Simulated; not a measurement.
**HCl6, relaxation**

Input:

```yaml
crystal:
  lattice:
    - [3.023893, 5.237534, 0.0]
    - [-3.023893, 5.237534, 0.0]
    - [-3.023893, 1.745841, 5.523274]
  atoms:
    - { symbol: H, position: [0.0, 0.0, 0.0] }
    - { symbol: Cl, position: [0.375, 0.84, 0.24] }
    - { symbol: Cl, position: [0.785, 0.135, 0.24] }
    - { symbol: Cl, position: [0.08, 0.545, 0.24] }
    - { symbol: Cl, position: [0.625, 0.16, 0.76] }
    - { symbol: Cl, position: [0.215, 0.865, 0.76] }
    - { symbol: Cl, position: [0.92, 0.455, 0.76] }
  symmetry: { tolerance: 0.0003 }
kpoints:
  mp_grid: { grid: [4, 4, 4], shift: [0, 0, 0] }
magnetization:
  spin_polarized: false
scf:
  occupations: { method: methfessel_paxton, width: 0.0214 }
  lower_state_search: "off"
hamiltonian:
  pseudopotentials: { kind: paw }
  xc: pbe
basis:
  ecutwfc: 420
  fft_grid_basis: typed
relax:
  max_steps: 60
  cell: { p_target: 0.0 }
  f_tol: 0.03
output:
  forces: true
  stress: true
  eigenvalues: true
  bader: true
  populations: true
  elf: true
  write_potential: true
  volumetric_format: npy
  dos:
    e_range: [-12, 8]
    de: 0.05
    projected: { site_lists: { Cl: [Cl], H: [H] } }
  write_density: true
checkpoint:
  read: saved_state
```

The command:

```bash
dft run input.yaml --threads 2 --pin off --max-ram 2560MiB --backend cpu --events-out ev --progress --plain --runs-dir out
```

Origin of the cell: a known structure type with other elements, at an estimated volume, so it need not be a known compound.

The saved state is a converged single point of the same cell.

Steps («new basis» is an SCF on plane waves selected anew at the same cell):

```json
{"step": "1", "ΔF (meV/atom)": "0.0", "max force component (eV/Å)": "0.199", "P (GPa)": "-2.93", "volume (Å³)": "174.95", "SCF iterations": "6", "step was": "accepted"}
{"step": "2", "ΔF (meV/atom)": "-46.3", "max force component (eV/Å)": "0.114", "P (GPa)": "-0.97", "volume (Å³)": "152.10", "SCF iterations": "6", "step was": "accepted"}
{"step": "3", "ΔF (meV/atom)": "-80.0", "max force component (eV/Å)": "0.150", "P (GPa)": "0.82", "volume (Å³)": "137.13", "SCF iterations": "6", "step was": "accepted"}
{"step": "4", "ΔF (meV/atom)": "-149.3", "max force component (eV/Å)": "0.328", "P (GPa)": "1.97", "volume (Å³)": "133.91", "SCF iterations": "6", "step was": "accepted"}
{"step": "5", "ΔF (meV/atom)": "-217.3", "max force component (eV/Å)": "0.302", "P (GPa)": "3.23", "volume (Å³)": "133.64", "SCF iterations": "6", "step was": "accepted"}
{"step": "6", "ΔF (meV/atom)": "-259.3", "max force component (eV/Å)": "0.241", "P (GPa)": "1.52", "volume (Å³)": "142.32", "SCF iterations": "6", "step was": "accepted"}
{"step": "7", "ΔF (meV/atom)": "-298.3", "max force component (eV/Å)": "0.104", "P (GPa)": "1.72", "volume (Å³)": "151.33", "SCF iterations": "6", "step was": "accepted"}
{"step": "8", "ΔF (meV/atom)": "-314.4", "max force component (eV/Å)": "0.068", "P (GPa)": "0.80", "volume (Å³)": "160.96", "SCF iterations": "6", "step was": "accepted"}
{"step": "9", "ΔF (meV/atom)": "-319.1", "max force component (eV/Å)": "0.038", "P (GPa)": "0.22", "volume (Å³)": "166.52", "SCF iterations": "6", "step was": "accepted"}
{"step": "10", "ΔF (meV/atom)": "-319.2", "max force component (eV/Å)": "0.023", "P (GPa)": "-0.16", "volume (Å³)": "174.79", "SCF iterations": "8", "step was": "accepted"}
{"step": "11", "ΔF (meV/atom)": "-320.0", "max force component (eV/Å)": "0.015", "P (GPa)": "0.02", "volume (Å³)": "171.51", "SCF iterations": "6", "step was": "accepted"}
{"step": "12", "ΔF (meV/atom)": "-320.0", "max force component (eV/Å)": "0.018", "P (GPa)": "-0.09", "volume (Å³)": "170.87", "SCF iterations": "7", "step was": "accepted"}
{"step": "13", "ΔF (meV/atom)": "-320.1", "max force component (eV/Å)": "0.001", "P (GPa)": "-0.01", "volume (Å³)": "170.94", "SCF iterations": "6", "step was": "accepted"}
{"step": "14", "ΔF (meV/atom)": "-323.8", "max force component (eV/Å)": "0.001", "P (GPa)": "0.16", "volume (Å³)": "170.94", "SCF iterations": "7", "step was": "new basis"}
{"step": "15", "ΔF (meV/atom)": "-325.0", "max force component (eV/Å)": "0.010", "P (GPa)": "0.00", "volume (Å³)": "175.41", "SCF iterations": "5", "step was": "accepted"}
{"step": "16", "ΔF (meV/atom)": "-325.3", "max force component (eV/Å)": "0.023", "P (GPa)": "0.15", "volume (Å³)": "178.78", "SCF iterations": "7", "step was": "accepted"}
{"step": "17", "ΔF (meV/atom)": "-325.5", "max force component (eV/Å)": "0.008", "P (GPa)": "0.00", "volume (Å³)": "180.59", "SCF iterations": "5", "step was": "accepted"}
{"step": "18", "ΔF (meV/atom)": "-325.5", "max force component (eV/Å)": "0.001", "P (GPa)": "0.00", "volume (Å³)": "181.46", "SCF iterations": "8", "step was": "accepted"}
{"step": "19", "ΔF (meV/atom)": "-325.5", "max force component (eV/Å)": "0.000", "P (GPa)": "0.00", "volume (Å³)": "181.99", "SCF iterations": "8", "step was": "accepted"}
{"step": "20", "ΔF (meV/atom)": "-325.7", "max force component (eV/Å)": "0.000", "P (GPa)": "0.01", "volume (Å³)": "181.99", "SCF iterations": "6", "step was": "new basis"}
```

Step 1, with forces in eV/Å:

```xyz
7
Lattice="3.024 5.238 0.000 -3.024 5.238 0.000 -3.024 1.746 5.523" Properties=species:S:1:pos:R:3:forces:R:3 pbc="T T T" step=1
H     0.000    0.000    0.000    0.000    0.000    0.000
Cl   -2.132    6.783    1.326   -0.058   -0.197   -0.108
Cl    1.240    5.238    1.326    0.199    0.048   -0.108
Cl   -2.132    3.692    1.326   -0.141    0.149   -0.108
Cl   -0.892    5.438    4.198    0.058    0.197    0.108
Cl   -4.264    6.983    4.198   -0.199   -0.048    0.108
Cl   -0.892    8.528    4.198    0.141   -0.149    0.108
```

Step 2, with forces in eV/Å:

```xyz
7
Lattice="2.874 4.978 0.000 -2.874 4.978 0.000 -2.874 1.659 5.317" Properties=species:S:1:pos:R:3:forces:R:3 pbc="T T T" step=2
H     0.000    0.000    0.000    0.000    0.000    0.000
Cl   -1.977    6.430    1.294    0.114   -0.002    0.025
Cl    1.168    5.028    1.294   -0.055    0.099    0.025
Cl   -2.065    3.475    1.294   -0.058   -0.098    0.025
Cl   -0.897    5.185    4.022   -0.114    0.002   -0.025
Cl   -4.042    6.586    4.022    0.055   -0.099   -0.025
Cl   -0.809    8.139    4.022    0.058    0.098   -0.025
```

Step 3, with forces in eV/Å:

```xyz
7
Lattice="2.729 4.727 0.000 -2.729 4.727 0.000 -2.729 1.576 5.316" Properties=species:S:1:pos:R:3:forces:R:3 pbc="T T T" step=3
H     0.000    0.000    0.000    0.000    0.000    0.000
Cl   -1.752    6.100    1.306    0.150   -0.031   -0.067
Cl    1.051    4.886    1.306   -0.048    0.145   -0.067
Cl   -2.028    3.194    1.306   -0.102   -0.114   -0.067
Cl   -0.977    4.929    4.010   -0.150    0.031    0.067
Cl   -3.780    6.143    4.010    0.048   -0.145    0.067
Cl   -0.701    7.835    4.010    0.102    0.114    0.067
```

Step 4, with forces in eV/Å:

```xyz
7
Lattice="2.631 4.558 0.000 -2.631 4.558 0.000 -2.631 1.519 5.583" Properties=species:S:1:pos:R:3:forces:R:3 pbc="T T T" step=4
H     0.000    0.000    0.000    0.000    0.000    0.000
Cl   -1.597    5.855    1.330    0.197   -0.265    0.138
Cl    0.991    4.805    1.330    0.131    0.303    0.138
Cl   -2.025    3.013    1.330   -0.328   -0.038    0.138
Cl   -1.034    4.780    4.253   -0.197    0.265   -0.138
Cl   -3.622    5.830    4.253   -0.131   -0.303   -0.138
Cl   -0.606    7.621    4.253    0.328    0.038   -0.138
```

Step 5, with forces in eV/Å:

```xyz
7
Lattice="2.567 4.446 0.000 -2.567 4.446 0.000 -2.567 1.482 5.854" Properties=species:S:1:pos:R:3:forces:R:3 pbc="T T T" step=5
H     0.000    0.000    0.000    0.000    0.000    0.000
Cl   -1.507    5.658    1.416   -0.097   -0.293   -0.052
Cl    0.987    4.759    1.416    0.302    0.062   -0.052
Cl   -2.048    2.922    1.416   -0.205    0.231   -0.052
Cl   -1.061    4.717    4.438    0.097    0.293    0.052
Cl   -3.555    5.616    4.438   -0.302   -0.062    0.052
Cl   -0.519    7.453    4.438    0.205   -0.231    0.052
```

Step 6, with forces in eV/Å:

```xyz
7
Lattice="2.591 4.488 0.000 -2.591 4.488 0.000 -2.591 1.496 6.121" Properties=species:S:1:pos:R:3:forces:R:3 pbc="T T T" step=6
H     0.000    0.000    0.000    0.000    0.000    0.000
Cl   -1.535    5.655    1.490    0.161   -0.186   -0.141
Cl    1.052    4.818    1.490    0.081    0.232   -0.141
Cl   -2.107    2.989    1.490   -0.241   -0.046   -0.141
Cl   -1.056    4.815    4.631   -0.161    0.186    0.141
Cl   -3.642    5.653    4.631   -0.081   -0.232    0.141
Cl   -0.484    7.482    4.631    0.241    0.046    0.141
```

Step 7, with forces in eV/Å:

```xyz
7
Lattice="2.633 4.560 0.000 -2.633 4.560 0.000 -2.633 1.520 6.302" Properties=species:S:1:pos:R:3:forces:R:3 pbc="T T T" step=7
H     0.000    0.000    0.000    0.000    0.000    0.000
Cl   -1.469    5.601    1.503    0.000    0.000   -0.104
Cl    1.150    5.048    1.503    0.000    0.000   -0.104
Cl   -2.314    3.032    1.503    0.000    0.000   -0.104
Cl   -1.164    5.040    4.799    0.000    0.000    0.104
Cl   -3.783    5.592    4.799    0.000    0.000    0.104
Cl   -0.319    7.609    4.799    0.000    0.000    0.104
```

Step 8, with forces in eV/Å:

```xyz
7
Lattice="2.659 4.606 0.000 -2.659 4.606 0.000 -2.659 1.535 6.569" Properties=species:S:1:pos:R:3:forces:R:3 pbc="T T T" step=8
H     0.000    0.000    0.000    0.000    0.000    0.000
Cl   -1.456    5.622    1.497   -0.068   -0.008    0.017
Cl    1.178    5.141    1.497    0.041   -0.055    0.017
Cl   -2.382    3.056    1.497    0.027    0.063    0.017
Cl   -1.204    5.127    5.073    0.068    0.008   -0.017
Cl   -3.838    5.607    5.073   -0.041    0.055   -0.017
Cl   -0.277    7.692    5.073   -0.027   -0.063   -0.017
```

Step 9, with forces in eV/Å:

```xyz
7
Lattice="2.650 4.590 0.000 -2.650 4.590 0.000 -2.650 1.530 6.846" Properties=species:S:1:pos:R:3:forces:R:3 pbc="T T T" step=9
H     0.000    0.000    0.000    0.000    0.000    0.000
Cl   -1.475    5.631    1.527    0.009   -0.038   -0.017
Cl    1.161    5.087    1.527    0.029    0.027   -0.017
Cl   -2.336    3.051    1.527   -0.038    0.011   -0.017
Cl   -1.175    5.079    5.319   -0.009    0.038    0.017
Cl   -3.811    5.622    5.319   -0.029   -0.027    0.017
Cl   -0.314    7.658    5.319    0.038   -0.011    0.017
```

Step 10, with forces in eV/Å:

```xyz
7
Lattice="2.684 4.649 0.000 -2.684 4.649 0.000 -2.684 1.550 7.003" Properties=species:S:1:pos:R:3:forces:R:3 pbc="T T T" step=10
H     0.000    0.000    0.000    0.000    0.000    0.000
Cl   -1.456    5.639    1.520   -0.020    0.008    0.023
Cl    1.213    5.218    1.520    0.003   -0.021    0.023
Cl   -2.442    3.090    1.520    0.017    0.013    0.023
Cl   -1.229    5.209    5.483    0.020   -0.008   -0.023
Cl   -3.897    5.630    5.483   -0.003    0.021   -0.023
Cl   -0.243    7.758    5.483   -0.017   -0.013   -0.023
```

Step 11, with forces in eV/Å:

```xyz
7
Lattice="2.669 4.622 0.000 -2.669 4.622 0.000 -2.669 1.541 6.951" Properties=species:S:1:pos:R:3:forces:R:3 pbc="T T T" step=11
H     0.000    0.000    0.000    0.000    0.000    0.000
Cl   -1.463    5.630    1.528   -0.005    0.015   -0.003
Cl    1.194    5.163    1.528   -0.010   -0.012   -0.003
Cl   -2.399    3.075    1.528    0.015   -0.003   -0.003
Cl   -1.205    5.156    5.423    0.005   -0.015    0.003
Cl   -3.862    5.623    5.423    0.010    0.012    0.003
Cl   -0.270    7.711    5.423   -0.015    0.003    0.003
```

Step 12, with forces in eV/Å:

```xyz
7
Lattice="2.666 4.617 0.000 -2.666 4.617 0.000 -2.666 1.539 6.941" Properties=species:S:1:pos:R:3:forces:R:3 pbc="T T T" step=12
H     0.000    0.000    0.000    0.000    0.000    0.000
Cl   -1.473    5.644    1.525    0.005   -0.018   -0.002
Cl    1.180    5.137    1.525    0.013    0.013   -0.002
Cl   -2.373    3.071    1.525   -0.018    0.005   -0.002
Cl   -1.193    5.129    5.416   -0.005    0.018    0.002
Cl   -3.846    5.637    5.416   -0.013   -0.013    0.002
Cl   -0.293    7.703    5.416    0.018   -0.005    0.002
```

Step 14, with forces in eV/Å:

```xyz
7
Lattice="2.667 4.619 0.000 -2.667 4.619 0.000 -2.667 1.540 6.939" Properties=species:S:1:pos:R:3:forces:R:3 pbc="T T T" step=14
H     0.000    0.000    0.000    0.000    0.000    0.000
Cl   -1.468    5.636    1.525    0.000    0.000   -0.001
Cl    1.186    5.148    1.525   -0.001    0.000   -0.001
Cl   -2.385    3.072    1.525    0.000   -0.001   -0.001
Cl   -1.199    5.141    5.414    0.000    0.000    0.001
Cl   -3.853    5.629    5.414    0.001    0.000    0.001
Cl   -0.282    7.705    5.414    0.000    0.001    0.001
```

Step 16, with forces in eV/Å:

```xyz
7
Lattice="2.664 4.614 0.000 -2.664 4.614 0.000 -2.664 1.538 7.272" Properties=species:S:1:pos:R:3:forces:R:3 pbc="T T T" step=16
H     0.000    0.000    0.000    0.000    0.000    0.000
Cl   -1.469    5.632    1.523    0.015    0.013    0.023
Cl    1.185    5.141    1.523   -0.018    0.007    0.023
Cl   -2.381    3.070    1.523    0.003   -0.019    0.023
Cl   -1.195    5.135    5.749   -0.015   -0.013   -0.023
Cl   -3.849    5.626    5.749    0.018   -0.007   -0.023
Cl   -0.283    7.696    5.749   -0.003    0.019   -0.023
```

Step 20, with forces in eV/Å:

```xyz
7
Lattice="2.667 4.619 0.000 -2.667 4.619 0.000 -2.667 1.540 7.388" Properties=species:S:1:pos:R:3:forces:R:3 pbc="T T T" step=20
H     0.000    0.000    0.000    0.000    0.000    0.000
Cl   -1.468    5.636    1.534    0.000    0.000    0.000
Cl    1.187    5.148    1.534    0.000    0.000    0.000
Cl   -2.385    3.072    1.534    0.000    0.000    0.000
Cl   -1.199    5.141    5.854    0.000    0.000    0.000
Cl   -3.853    5.629    5.854    0.000    0.000    0.000
Cl   -0.281    7.705    5.854    0.000    0.000    0.000
```

* Free energy lowered by: 325.7 meV/atom
* Volume change: 4.02 %
* Final pressure: 0.01 GPa
* Relaxation steps listed: 20
* Formation energy (elements under the same functional, gases as molecules, uncorrected): 0.545 eV/atom

Caveats: no moments, though an odd count or open d shells may carry them; the exchange-correlation potential is rough where the density is thin; the k mesh is coarse if the cell is a metal; the relaxation held the start's symmetry, so the end may be a saddle point.

The run took 44 s of wall time on 2 CPU thread(s) of a shared host, from a saved density.
